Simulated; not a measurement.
**Question.** Monolayer Si (P2/m in the vacuum cell, 6 atoms; a hypothetical buckled biphenylene-type network of four-, six- and eight-membered rings, each Si with 3 neighbours) is relaxed with PBE (plane waves, PAW). What in-plane lattice and thickness result?

**Answer.** a = 5.715 Å, b = 7.146 Å; 1.02 Å between the outermost nuclei.

Electronic character: metallic. Work function: 4.41 eV.

The layer was typed in or built on a layer type; whether it exists free-standing was not checked. The cell was relaxed with PBE under the symmetry of its start; whether a distortion lowers the energy is not shown.

Potentials: the later of the program's two PAW sets.
